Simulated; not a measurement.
Simulated powder pattern, Mo Kα, λ = 0.71073 Å (kinematic, ideal powder, no thermal factors, no anomalous dispersion; the 30 strongest lines at most, above 1 %, up to 2θ = 45°):

| 2θ (°) | d (Å) | I/Imax (%) |
|---|---|---|
| 10.02 | 4.071 | 6.3 |
| 14.18 | 2.879 | 5.2 |
| 17.39 | 2.350 | 100 |
| 20.11 | 2.035 | 50 |
| 22.51 | 1.821 | 2.4 |
| 24.69 | 1.662 | 1.7 |
| 28.59 | 1.439 | 34 |
| 33.66 | 1.227 | 39 |
| 35.20 | 1.175 | 11 |
| 40.87 | 1.018 | 4.8 |
| 44.73 | 0.934 | 14 |

The pattern belongs to a structure relaxed with the unnamed program at the PBEsol level (PAW).

Problem. Which compound is it?
A) AlNi3, Cu3Au type
B) ScAl3, Cu3Au type
C) AlFe, CsCl type
D) Al2Au, fluorite or antifluorite type

Solution. B, ScAl3, Cu3Au type

Problem. Give the lattice parameters.

Solution. a = 4.071 Å.

Space group Pm-3m (Cu3Au type). The PBEsol relaxation kept the symmetry of its start. The run is not spin-polarised.

Potentials: the later of the program's two PAW sets.
